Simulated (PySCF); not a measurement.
**Data sheet of H2BiF (SMILES [F][BiH2])**

**Molecular properties.** Dipole moment: 3.89 D (HF/def2-TZVPD, PySCF) [1]. Dipole moment: 3.48 D (PBE0/def2-TZVPD, PySCF) [1]. Highest occupied level: -10.63 eV (HF/def2-TZVPD, PySCF) [1]. Highest occupied level: -8.11 eV (PBE0/def2-TZVPD, PySCF) [1]. Mean static polarisability: 45.5 bohr³ (HF/def2-TZVPD, PySCF) [1]. Mean static polarisability: 47.6 bohr³ (PBE0/def2-TZVPD, PySCF) [1]. Orbital gap: 11.53 eV (HF/def2-TZVPD, PySCF) [1]. Orbital gap: 6.28 eV (PBE0/def2-TZVPD, PySCF) [1].

[1] gas phase, geometry B3LYP-D3(BJ)/def2-TZVP.

Each value carries the errors of the level beside it; levels differ from row to row.
